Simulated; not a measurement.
In plane-wave PAW LDA, GeI2 in the CdI2 type structure (P-3m1) relaxes to a = 4.147 Å, c = 6.645 Å. Ge has 6 nearest neighbours from 2.95 Å (octahedral); I has 3 nearest neighbours from 2.95 Å (trigonal pyramidal). Against the elements it lies at -0.32 eV/atom, with no fitted shifts.

It is gapped at this level: 1.73 eV (smallest direct gap 1.73 eV). The valence maximum lies on the H–A line, 95 % of the way from H and the conduction minimum at A. HSE06 on the same cell gives 2.45 eV. Gap from LDA with spin–orbit coupling: 1.57 eV. The electron mass is 0.18, 0.18, 1.0 mₑ (principal values).

The bulk modulus is 18.8 GPa. The relaxed-ion elastic constants in GPa are C11 = 48.3, C12 = 12.9, C13 = 11.0, C14 = -3.9, C33 = 27.0, C44 = 8.6. The elastic constants imply a Debye temperature near 151 K. Perturbation theory gives ε∞ = 9.87 (xx = yy), 6.73 (zz). Born charges are Ge +3.70, I -1.85 e. Bader charges are Ge +0.66, I -0.33 e.

The workflow started from an entry of the Crystallography Open Database (COD), which files this formula under 2 space groups. Its standing as an ambient phase is unchecked. Symmetry was held in the LDA relaxation; its stability against distortions is not shown here. A crystal of weakly bound layers computed without a dispersion correction: the cell and the soft elastic constants depend strongly on that. The references are the lowest solids computed at this level, not always the standard phases. Scalar-relativistic: spin–orbit coupling is off unless named, which matters more the heavier the elements.

Potentials: the later of the program's two PAW sets.
